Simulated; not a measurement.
Here is the system:

CoSi:
```yaml
crystal:
  lattice:
    - [4.38293, 0.00000, 0.00000]
    - [0.00000, 4.38293, 0.00000]
    - [0.00000, 0.00000, 4.38293]
  atoms:
    - { symbol: Co, position: [0.14565, 0.14565, 0.14565] }
    - { symbol: Co, position: [0.64565, 0.35435, 0.85435] }
    - { symbol: Co, position: [0.85435, 0.64565, 0.35435] }
    - { symbol: Co, position: [0.35435, 0.85435, 0.64565] }
    - { symbol: Si, position: [0.84367, 0.84367, 0.84367] }
    - { symbol: Si, position: [0.34367, 0.65633, 0.15633] }
    - { symbol: Si, position: [0.15633, 0.34367, 0.65633] }
    - { symbol: Si, position: [0.65633, 0.15633, 0.34367] }
```

This is the r²SCAN-relaxed structure.

Task: All from r²SCAN (plane waves, PAW), unless another level is named. Give the electronic character.

Result: metallic (no gap).

Task: Next, the density of states at the Fermi level?

Result: 0.13 states/eV per atom (mean over ±0.08 eV).

Task: Next, the formation energy from the elements (no fitted shifts)?

Result: -0.48 eV/atom.

Space group P2_13. Symmetry was held in the r²SCAN relaxation. The workflow began spin-polarised and lost its moments. The references are the lowest solids computed at this level, not always the standard phases.

Potentials: the later of the program's two PAW sets.
